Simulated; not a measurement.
TiAs₄Ge₂:
```xyz
7
Lattice="3.7498 0.0000 0.0000 -1.8749 3.2475 0.0000 0.0000 0.0000 46.0000" Properties=species:S:1:pos:R:3 pbc="T T F"
As     0.0000     2.1650    18.0966
Ge     1.8749     1.0825    19.2078
As     1.8749     1.0825    21.5957
Ti     0.0000     0.0000    23.0000
As     0.0000     2.1650    24.4043
Ge     0.0000     2.1650    26.7922
As     1.8749     1.0825    27.9034
```
Free-standing layer in the xy plane with vacuum along z and no interaction between images.

Relaxed with r²SCAN+D4. Special points in fractions of this cell's reciprocal vectors: Γ (0.000, 0.000, 0.000); M (0.500, 0.000, 0.000); K (0.333, 0.333, 0.000).

Q: List the band energies nearest the Fermi level at these points for the unnamed program at the r²SCAN+D4 with spin–orbit coupling level (PAW).

A: In eV from the Fermi level; about four levels below and three above (degenerate sets whole), none deeper than 8.9 eV; points with the same levels are listed once.

```
k                                below                          above
-  -----------------------------------  -----------------------------
Γ              -1.07 -1.07 -0.97 -0.97  0.50 0.50 0.54 0.54 0.55 0.55
M              -0.78 -0.78 -0.19 -0.19            1.13 1.13 1.28 1.28
K  -1.98 -1.98 -1.98 -1.98 -1.94 -1.94            0.89 0.89 0.94 0.94
```

Space group P-3m1 (MA2Z4 (octahedral core, outer Z over the far inner Z)-type). The layer was typed in or built on a layer type; whether it exists free-standing was not checked. Symmetry was held in the r²SCAN+D4 relaxation; whether a distortion lowers the energy is not shown. The run is not spin-polarised.

Potentials: the later of the program's two PAW sets.
